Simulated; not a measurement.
ZrGe$_{2}$P$_{4}$:
```
CELL_PARAMETERS angstrom
      3.71232     0.00000     0.00000
     -1.85616     3.21496     0.00000
      0.00000     0.00000    46.00000
ATOMIC_POSITIONS crystal
  P  0.33333 0.66667 0.39448
  Ge 0.66667 0.33333 0.41684
  P  0.66667 0.33333 0.46712
  Zr 0.00000 0.00000 0.50000
  P  0.33333 0.66667 0.53288
  Ge 0.33333 0.66667 0.58316
  P  0.66667 0.33333 0.60552
```
The layer is periodic in x and y and isolated along z.

Relaxed with PBE.

Question: All from PBE in a plane-wave PAW code, unless another level is named. Give the dynamical stability at Γ.

Answer: no clearly imaginary mode.

Question: Next, the highest zone-centre frequency?

Answer: 423 cm^-1.

Space group P-3m1 (MA2Z4 (octahedral core, outer Z over the far inner Z)-type). The layer was typed in or built on a layer type; whether it exists free-standing was not checked. The PBE relaxation kept the symmetry of its start. The run is not spin-polarised. As this level gives no gap, phonon frequencies hold no LO–TO term and depend on the k-mesh and smearing (Fermi–Dirac, 0.1 eV here).

Potentials: the later of the program's two PAW sets.
